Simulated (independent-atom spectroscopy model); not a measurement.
## X-ray reflectivity of VO₂ / MgO

Model calculation of the specular X-ray reflectivity by Parratt recursion with Névot-Croce roughness and Henke factors; no beam divergence or background; θ is the grazing angle of incidence, not 2θ. Photon energy 8047.8 eV; layers from the top.

| layer | density (g/cm³) | thickness (nm) | roughness of its top (nm) |
| --- | --- | --- | --- |
| VO₂ | 4.09 | 55.4 | 0.56 |
| MgO | 3.58 | substrate | 0.5 |

```csv
θ (°),log₁₀ R
0.07,-0.01
0.09,-0.02
0.11,-0.02
0.13,-0.03
0.15,-0.03
0.17,-0.04
0.19,-0.05
0.21,-0.06
0.23,-0.07
0.25,-0.09
0.27,-0.14
0.29,-0.39
0.31,-0.70
0.33,-1.02
0.35,-1.12
0.37,-1.37
0.39,-1.47
0.41,-1.56
0.43,-1.78
0.45,-1.82
0.47,-1.89
0.49,-2.08
0.51,-2.13
0.53,-2.15
0.55,-2.31
0.57,-2.41
0.59,-2.39
0.61,-2.48
0.63,-2.64
0.65,-2.65
0.67,-2.65
0.69,-2.80
0.71,-2.90
0.73,-2.86
0.75,-2.91
0.77,-3.07
0.79,-3.11
0.81,-3.07
0.83,-3.16
0.85,-3.30
0.87,-3.29
0.89,-3.28
0.91,-3.39
0.93,-3.51
0.95,-3.47
0.97,-3.48
0.99,-3.61
1.01,-3.70
1.03,-3.64
1.05,-3.67
```

The reflectivity stays below one half from 0.29° on. Away from its ends the grid shows 5 minima deeper than 0.02 in log₁₀ R, and log₁₀ R is -3.7 at 1.05°. Above the critical angle this step would barely resolve the fastest fringes.
